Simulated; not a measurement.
## How far is this MgCd2S3 from the hull?

Level of theory: DFT PBE, scalar-relativistic, plane waves, PAW. Settings: cutoff 420 eV, Γ-centred meshes spaced at most about 0.3 Å⁻¹ (2π included), Gaussian smearing. No spin polarisation.

Energies over the elements count from the elements' standard structures at the same level, with no fitted energy shifts.

These are static total energies at zero pressure. The reference form of S is held partly by dispersion forces, which this level lacks.

The competitors are the elements and 16 reference phases of this chemical system (from databases or known types, among them Cd2S, CdS, CdS2, Mg15Cd, Mg2Cd, Mg3Cd, Mg5Cd, Mg7Cd), relaxed at the same level; other known phases may be missing.

The candidate was reached from: Mg and Cd ordered on zinc blende sites.

```cif
data_structure
_symmetry_space_group_name_H-M 'P 1'
_symmetry_Int_Tables_number 1
_cell_length_a 9.2208
_cell_length_b 9.2208
_cell_length_c 9.2208
_cell_angle_alpha 154.041
_cell_angle_beta 154.041
_cell_angle_gamma 37.040
_cell_volume 150.00
loop_
_atom_site_label
_atom_site_type_symbol
_atom_site_fract_x
_atom_site_fract_y
_atom_site_fract_z
_atom_site_occupancy
Mg1 Mg 0.00000 0.00000 0.00000 1
Cd1 Cd 0.33613 0.33613 0.00000 1
Cd2 Cd 0.66387 0.66387 0.00000 1
S1 S 0.25000 0.75000 0.50000 1
S2 S 0.57746 0.07746 0.50000 1
S3 S 0.92254 0.42254 0.50000 1
```

The lowest competing mixture at this composition:

| phase | space group | source | share of atoms | ΔE_f (eV/atom) |
| --- | --- | --- | --- | --- |
| CdS | P6_3mc (No. 186) | COD | 0.6667 | -0.660 |
| MgS | Fm-3m (No. 225) | textbook type | 0.3333 | -1.444 |

**Question.** What are the hull's energy here, the candidate's formation energy and its margin?

**Answer.** The hull lies at -0.921 eV/atom, the weighted sum of the last column. The candidate has -0.914 eV/atom, which is 7 meV/atom above it. The candidate matches no cell in the subsets of the Crystallography Open Database and the Materials Project at hand. That margin is within the range where metastable phases are often made. Whether it is a true minimum wasn't tested by phonons.
